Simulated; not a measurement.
AgI (wurtzite, P6_3mc) at seven volumes, r²SCAN in a plane-wave PAW code, shape and atoms relaxed at each. One row is withheld.

| V (Å³/atom) | P (GPa) | gap on the k-mesh (eV) |
|---|---|---|
| 32.374 | 3.51 | 1.87 |
| 33.441 | 2.11 | 1.87 |
| 34.509 | 0.96 | 1.86 |
| 35.576 | 0.00 | 1.86 |
| 36.643 | -0.79 | 1.86 |
| 37.711 | -1.45 | 1.86 |
| 38.778 | ? | ? |

Fit the shown pressures and predict the withheld one.

P = (3/2)B₀(x^(7/2) − x^(5/2))[1 + (3/4)(B′ − 4)(x − 1)] with x = (V₀/V)^(2/3). Least squares on the six rows gives V₀ = 35.577 Å³/atom, B₀ = 29.0 GPa, B′ = 5.27. At V = 38.778, x = 0.9442 and P = -1.99 GPa. The run itself gave -1.99 GPa.

Predict the withheld gap too.

The gap hardly changes with volume: it stays at 1.86 to 1.87 eV over the six rows, too flat for a fitted slope or curvature to mean much. About 1.86 eV is expected. The run gave 1.86 eV.

The cell was relaxed with r²SCAN under the symmetry of its start; of distortions, only those at the zone centre were tested. No spin polarisation was allowed. Scalar-relativistic: spin–orbit coupling is off unless named, which matters more the heavier the elements.

Potentials: the later of the program's two PAW sets.
